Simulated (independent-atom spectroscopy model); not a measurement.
## Angle-resolved photoemission from 5.3 nm Au on SiO₂

Model calculation of the angle-resolved photoelectron peak ratio of a uniform film on a substrate, with effective attenuation lengths from TPP-2M inelastic mean free paths (nominal band gaps) corrected for elastic scattering by the single-scattering albedo, Dirac-Hartree-Slater cross sections, magic-angle geometry in the dipole approximation. Angles are from the surface normal. Film Au (18.76 g/cm³) on SiO₂ (2.2 g/cm³), photon energy 5414.7 eV, peaks Au 3d5/2 (film) and Si 1s (substrate).

Attenuation lengths: 2.45 nm for the film peak in the film, 2.70 nm for the substrate peak in the film and 8.08 nm in the substrate.

The ratio is R = R∞·[1 − exp(−d/(L_f cos θ))]/exp(−d/(L_s cos θ)), with L_f and L_s the first two lengths and R∞ = 4.095 the ratio of the bulk signals, which holds the third.

| emission angle (°) | film/substrate ratio |
| --- | --- |
| 0 | 25.9 |
| 10 | 26.8 |
| 20 | 29.8 |
| 30 | 36.4 |
| 40 | 50.1 |
| 45 | 62.9 |
| 50 | 84.1 |
| 55 | 123 |
